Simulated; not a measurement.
Calculated with an electronic-structure code: CrCuSi, settings compared

Launch command:

```bash
dft run input.yaml --threads 1 --pin off --max-ram 2560MiB --backend cpu --events-out ev --progress --plain --runs-dir out
```

Input:

```yaml
crystal:
  lattice:
    - [3.66145, 0.0, 0.0]
    - [-1.830725, 3.170912, 0.0]
    - [0.0, 0.0, 6.709596]
  atoms:
    - { symbol: Cu, position: [0.3333, 0.6667, 0.25] }
    - { symbol: Cu, position: [0.6666, 0.3333, 0.75] }
    - { symbol: Si, position: [0.3333, 0.6667, 0.75] }
    - { symbol: Si, position: [0.6666, 0.3333, 0.25] }
    - { symbol: Cr, position: [0.0, 0.0, 0.0] }
    - { symbol: Cr, position: [0.0, 0.0, 0.5] }
  symmetry: { tolerance: 0.0003 }
kpoints:
  mp_grid: { grid: [6, 6, 3], shift: [0, 0, 0] }
magnetization:
  spin_polarized: false
scf:
  occupations: { method: gaussian, width: 0.2809 }
hamiltonian:
  pseudopotentials: { kind: paw }
  xc: pbe
basis:
  ecutwfc: 420
output:
  forces: true
  stress: true
  eigenvalues: true
relax:
  max_steps: 40
  cell: {}
```

Origin of the cell: a known structure type with other elements, at an estimated volume, so it need not be a known compound.

Output of this run (shortened):

```
Warning: the atoms were moved onto the symmetric positions of the space group found under crystal.symmetry.tolerance 3.0e-4 (fractional; no operation is sought that the atoms, as they stand i […]
Pseudopotentials: kind: paw
Pseudopotential: Cu, paw, valence charge 19, recommended cutoff 420 eV (normal), Cu.paw
Pseudopotential: Si, paw, valence charge 4, recommended cutoff 420 eV (normal), Si.paw
Pseudopotential: Cr, paw, valence charge 14, recommended cutoff 420 eV (normal), Cr.paw
Functional definition: PBE
  exchange = pbe_x(kappa = kappa, mu = beta*pi^2/3)
  correlation = pbe_c(beta = beta)
Crystal: 6 atoms, lattice volume = 77.899 Å³
Basis set: ecut = 420 eV, 1523 PW (Γ), exchange–correlation on 50×50×90 points (8 copies of the dense FFT grid, shifted against one another)
Bands: 45, of which v1, the nominal top of the filled ones, is band 37 counted from 1 (36 counted from 0)
Symmetry: 24 space group operations
[… 8 lines left out …]
Initial density: superposition of atomic densities (neutral atoms: chi_scale 0, normalization atom), corrected by the library's trained network
Functional: x = pbe(κ = 0.804, μ = 0.219515), c = pbe(β = 0.066725)
SCF iter   1: F=—  HF=-21275.428027 eV  Δρ=8.56e-3  dr2=6.82e-2
SCF iter   2: F=—  HF=-21275.423330 eV  Δρ=3.43e-3  dr2=1.15e-2
SCF iter   3: F=—  HF=-21275.422518 eV  Δρ=1.72e-3  dr2=2.22e-3
SCF iter   4: F=—  HF=-21275.422189 eV  Δρ=5.29e-4  dr2=1.18e-4
SCF iter   5: F=—  HF=-21275.422188 eV  Δρ=1.36e-4  dr2=1.25e-5
SCF iter   6: F=—  HF=-21275.422162 eV  Δρ=9.31e-5  dr2=2.99e-6
SCF iter   7: F=—  HF=-21275.422161 eV  Δρ=1.81e-5  dr2=3.57e-7
SCF iter   8: F=—  HF=-21275.422161 eV  Δρ=1.04e-5  dr2=1.11e-7
SCF iter   9: F=-21275.422161 eV  HF=-21275.422161 eV  Δρ=3.06e-6  dr2=1.00e-8
relax step   1: F+E_penalty+E_count = -21275.422161 eV  Δ(F+E_penalty+E_count) = +0.000e0 eV  max|allowed force component| = 7.556e-17 eV/Å  Δτ_max = 0.0000 Å  P = +2.975 GPa  Ω = 77.899 Å³ […]
relax step   2: F+E_penalty+E_count = -21276.048281 eV  Δ(F+E_penalty+E_count) = -6.261e-1 eV  max|allowed force component| = 1.064e-16 eV/Å  Δτ_max = 0.0000 Å  P = +1.104 GPa  Ω = 76.794 Å³ […]
relax step   3: F+E_penalty+E_count = -21276.523417 eV  Δ(F+E_penalty+E_count) = -4.751e-1 eV  max|allowed force component| = 1.527e-16 eV/Å  Δτ_max = 0.0000 Å  P = +0.532 GPa  Ω = 75.353 Å³ […]
relax step   4: F+E_penalty+E_count = -21276.920463 eV  Δ(F+E_penalty+E_count) = -3.970e-1 eV  max|allowed force component| = 2.128e-16 eV/Å  Δτ_max = 0.0000 Å  P = +1.441 GPa  Ω = 73.452 Å³ […]
relax step   5: F+E_penalty+E_count = -21277.322336 eV  Δ(F+E_penalty+E_count) = -4.019e-1 eV  max|allowed force component| = 1.789e-16 eV/Å  Δτ_max = 0.0000 Å  P = +0.003 GPa  Ω = 72.468 Å³ […]
relax step   6: F+E_penalty+E_count = -21277.522876 eV  Δ(F+E_penalty+E_count) = -2.005e-1 eV  max|allowed force component| = 1.110e-16 eV/Å  Δτ_max = 0.0000 Å  P = +3.709 GPa  Ω = 70.171 Å³ […]
relax step   7: F+E_penalty+E_count = -21277.542008 eV  Δ(F+E_penalty+E_count) = -1.913e-2 eV  max|allowed force component| = 2.591e-16 eV/Å  Δτ_max = 0.0000 Å  P = -0.149 GPa  Ω = 71.394 Å³ […]
relax step   8: F+E_penalty+E_count = -21277.542102 eV  Δ(F+E_penalty+E_count) = -9.436e-5 eV  max|allowed force component| = 1.850e-16 eV/Å  Δτ_max = 0.0000 Å  P = +0.002 GPa  Ω = 71.332 Å³ […]
relax step   9: F+E_penalty+E_count = -21277.562520 eV  Δ(F+E_penalty+E_count) = -2.042e-2 eV  max|allowed force component| = 2.591e-16 eV/Å  Δτ_max = 0.0000 Å  P = +0.698 GPa  Ω = 71.332 Å³  stress off target by 1.04e0 GPa […]
relax step  10: F+E_penalty+E_count = -21277.563573 eV  Δ(F+E_penalty+E_count) = -1.053e-3 eV  max|allowed force component| = 7.401e-17 eV/Å  Δτ_max = 0.0000 Å  P = -0.020 GPa  Ω = 71.579 Å³ […]
relax step  11: F+E_penalty+E_count = -21277.563673 eV  Δ(F+E_penalty+E_count) = -1.003e-4 eV  max|allowed force component| = 7.401e-17 eV/Å  Δτ_max = 0.0000 Å  P = -0.019 GPa  Ω = 71.579 Å³  stress off target by 2.10e-2 GPa […]
SCF 11 converged in 6 iterations: F = -21277.563673 eV  dr2 = 3.70e-11
basis re-selected at this cell: Δ(F+E_penalty+E_count) = -1.003e-4 eV, ΔP = +0.001 GPa vs the last step (what re-selecting the basis moved, of the pressure what is left beyond the Pulay corre […]
SCF converged after 6 iterations
Free energy (F): -21277.563673 eV
Harris-Foulkes:  -21277.563673 eV  (|F-HF|=7.28e-12)
Internal energy: -21277.349645 eV  (E = F + TS)
E sigma→0 (E₀):  -21277.456659 eV
Entropy (-TS):   -0.214028 eV (-35.671 meV/atom)
Fermi energy:    16.430955 eV
--- Per-component energies (eV) ---
  E_band       = -1056.416405
  E_kinetic    = 1375.053380
  E_local      = -12335.087335  (includes V_loc(G=0)·N_el)
  E_nonlocal   = 978.259246
  E_hartree    = 5492.985061
  E_xc         = -574.362543
  E_vxc        = -688.611421  (∫ρ·V_xc dr)
  E_paw        = -6732.987377  (= ΣΔE_a)
  E_vpaw       = -1372.002288  (= ΣTr[D̂ρ^β])
  E_aug_tail   = 0.001324  (compensation charges beyond the density's cutoff)
  E_ewald      = -9481.211401
  E_smearing   = -0.214028  (= −TS)
  Σ components = -21277.563673   (vs F -21277.563673, Δ=0.00e0)
--- Forces (eV/Å), atoms counted from 1 ---
  atom   1  Cu    -0.000000    -0.000000     0.000000
  atom   2  Cu    -0.000000     0.000000    -0.000000
  atom   3  Si     0.000000    -0.000000     0.000000
  atom   4  Si     0.000000     0.000000    -0.000000
  atom   5  Cr     0.000000     0.000000    -0.000000
  atom   6  Cr     0.000000    -0.000000    -0.000000
  max |Σ_I F_I| component: 5.55e-17 eV/Å
--- Stress (GPa, compression-positive) ---
       -0.021010       0.000000      -0.000000
        0.000000      -0.021010      -0.000000
       -0.000000      -0.000000      -0.015013
  P = ⅓ Tr σ = -0.0190 GPa (-0.190 kbar)
--- Relaxed structure (9 steps of the walk, 9 accepted, 2 SCFs on fresh bases) ---
  F+E_penalty+E_count = -21277.563673 eV   max|allowed force component| = 7.401e-17 eV/Å   (the final SCF, on the basis selected at the relaxed cell)
  cell:  # Å, volume = 71.5789 Å³
    - [4.046743, 0.0, 0.0]
    - [-2.023371, 3.504582, 0.0]
    - [0.0, 0.0, 5.047118]
  atoms:
    - { symbol: Cu, position: [0.333333, 0.666667, 0.25] }
    - { symbol: Cu, position: [0.666667, 0.333333, 0.750000] }
    - { symbol: Si, position: [0.333333, 0.666667, 0.750000] }
    - { symbol: Si, position: [0.666667, 0.333333, 0.25] }
    - { symbol: Cr, position: [-1.849e-17, 0.0, 0.0] }
    - { symbol: Cr, position: [-1.849e-17, 0.0, 0.5] }
```

The same input was run again with these changes:

1. `accuracy` default → low
2. `hamiltonian.xc` pbe → rpbe
3. `hamiltonian.hubbard` default → { sites: [{ species: Cu, l: d, u_eff: 2.0 }], double_counting: fll }; `scf.n_extra_bands` default → 8
4. `crystal.lattice` scaled; `scf.max_iter` default → 50

```csv
run,end,SCF iterations,volume (Å³/atom),max force component (eV/Å),moment (μB),ΔE(σ→0) (meV/atom)
base,converged,81,11.93,0.000,–,0
1,converged,81,11.93,0.000,–,0.00
2,converged,87,12.19,0.000,–,–
3,converged,97,11.97,0.000,–,–
4,converged,181,11.93,0.000,–,–
```

Energies are compared only where functional, datasets, charge and starting cell are the same.

Caveats of the base run: no spin polarisation, so a magnetic state may lie lower; the k mesh is coarse if the cell is a metal; the relaxation held the start's symmetry, so the end may be a saddle point; wide smearing.

Run 2: forces of this functional can be a tenth off on datasets made under PBE.

The base run ran for 40 s of wall time on 1 CPU thread(s) of a shared host, from the program's own first density.
